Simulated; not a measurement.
Notes on Cs2MnF6

```xyz
9
Lattice="0.0000 4.4854 4.4854 4.4854 0.0000 4.4854 4.4854 4.4854 0.0000" Properties=species:S:1:pos:R:3 pbc="T T T"
Mn    0.0000    0.0000    0.0000
Cs    2.2427    2.2427    2.2427
Cs    6.7281    6.7281    6.7281
F     1.8639    4.4854    4.4854
F     7.1070    4.4854    4.4854
F     4.4854    1.8639    4.4854
F     4.4854    7.1070    4.4854
F     4.4854    4.4854    1.8639
F     4.4854    4.4854    7.1070
```

Single point with r2SCAN, collinear spin. Cutoff 500 eV, PAW datasets, 5×5×5 Γ-centred k mesh, fermi-dirac filling (width 0.1 eV).

Magnetic state (reached from a saved solution, and it need not be the lowest): Mn1 up.

**Question.** What is the formation energy?

**Answer.** -3.02 eV an atom against the elements' usual phases (free molecules for gases, crystals otherwise, with no correction for O₂ or N₂), so it is bound against them; other compounds may still compete. Relaxing would lower it.

**Question.** How large are the moments?

**Answer.** Mn1 +2.82 μB of spin moment in Bader basins; net size 3.00 μB a cell.

**Question.** What do density and ELF say about some of the short contacts?

**Answer.** Mn–F at 1.86 Å: least valence density 0.78 e/Å³ and ELF 0.20 there. Cs–F at 3.19 Å: least valence density 0.07 e/Å³ and ELF 0.02 there, a closed-shell (ionic or weak) contact. Both are smooth PAW fields, read partly inside the augmentation spheres.

**Question.** What is the band gap?

**Answer.** The gap is 3.30 eV, indirect or between spins (the least direct gap found is 3.42 eV).

Origin: a known structure type with other elements, at an estimated volume, so it need not be a known compound.

Time and hardware: the run behind this (9 atoms in its input) took 70 s of wall time on 2 threads (processor not recorded). The program was a development build.
